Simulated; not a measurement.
Is this CoW2 stable against decomposition?

These are results of DFT PBE, scalar-relativistic, plane waves, PAW, not measurements. Settings: cutoff 420 eV, Γ-centred meshes spaced at most about 0.3 Å⁻¹, and about 0.25 Å⁻¹ or finer for metals (2π included), Gaussian smearing. Spin is collinear.

The zero of energy is the elements' standard structures at the same level; no fitted shifts are applied.

These are static total energies at zero pressure. Spin–orbit coupling, which can matter for W, is left out. The magnetic state reached may not be the lowest.

The competitors are the elements and 2 reference phases of this chemical system (from databases or known types: Co3W, CoW), relaxed at the same level; some compounds that the Crystallography Open Database lists (Co7W6) aren't among them, so the margin is a lower bound.

The candidate was reached from: Co and W ordered on fcc sites.

```
Co W
1.0
     2.74030    0.00000    0.00000
    -1.37015    2.37317    0.00000
     0.00000    0.00000    6.74241
Co W
1 2
Direct
  0.00000 0.00000 0.00000
  0.33333 0.66667 0.68497
  0.66667 0.33333 0.31503
```

Q: Where does it stand against these competitors?

A: Not stable. Its formation energy is 0.328 eV/atom. The lowest competing mixture at this composition is this:

```csv
phase,space group,source,share of atoms,ΔE_f (eV/atom)
W,-,element,0.5556,0.000
Co3W,P6_3/mmc (No. 194),COD,0.4444,-0.090
```

The mixture lies at -0.040 eV/atom, and the candidate lies at least 0.37 eV/atom above it. The candidate matches no cell in the subsets of the Crystallography Open Database and the Materials Project at hand. The margin is far too high for a likely synthesis. It carries parallel moments up to 0.9 μB.
